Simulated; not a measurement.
GaS:
```cif
data_Ga4S4
_chemical_formula_sum 'Ga4 S4'
_space_group_name_H-M_alt 'P 1'
_space_group_IT_number 1
_cell_length_a 3.57998
_cell_length_b 3.57998
_cell_length_c 15.59083
_cell_angle_alpha 90.000
_cell_angle_beta 90.000
_cell_angle_gamma 120.000
loop_
_space_group_symop_operation_xyz
  'x, y, z'
loop_
_atom_site_label
_atom_site_type_symbol
_atom_site_fract_x
_atom_site_fract_y
_atom_site_fract_z
_atom_site_occupancy
Ga1 Ga 0.33333 0.66667 0.17187 1
Ga2 Ga 0.66667 0.33333 0.67187 1
Ga3 Ga 0.33333 0.66667 0.32813 1
Ga4 Ga 0.66667 0.33333 0.82813 1
S1 S 0.33333 0.66667 0.60340 1
S2 S 0.66667 0.33333 0.10340 1
S3 S 0.33333 0.66667 0.89660 1
S4 S 0.66667 0.33333 0.39660 1
```

Relaxed with r²SCAN+D4.

Give the optical modes at the zone centre with their infrared and Raman activity from DFPT, the unnamed program at the r²SCAN+D4 level (PAW).

Transverse frequencies, without the LO–TO term; a row sums one degenerate level.

```tsv
ω (cm⁻¹)	degeneracy	IR ((D/Å)²/amu)	Raman (Å⁴/amu)	activity	symmetry
22	2	0.00	0.34	Raman	E2g
42	1	0.00	0	silent	B1g
73	2	0.00	0	silent	E2u
75	2	0.00	21	Raman	E1g
183	1	0.00	0	silent	B2u
190	1	0.00	570	Raman	A1g
292	2	0.00	0	silent	E2u
293	2	0.00	60	Raman	E1g
296	2	42.78	0	IR	E1u
297	2	0.00	0.076	Raman	E2g
323	1	3.92	0	IR	A2u
342	1	0.00	0	silent	B1g
365	1	0.00	0	silent	B2u
366	1	0.00	550	Raman	A1g
```

How high does the top mode go among those that the LO–TO term moves?

360 cm⁻¹ for q along x, 360 cm⁻¹ for q along y, 338 cm⁻¹ for q along z.

Space group P6_3/mmc. The cell was relaxed with r²SCAN+D4 under the symmetry of its start; phonons on a q-mesh show no instability.

Potentials: the later of the program's two PAW sets.
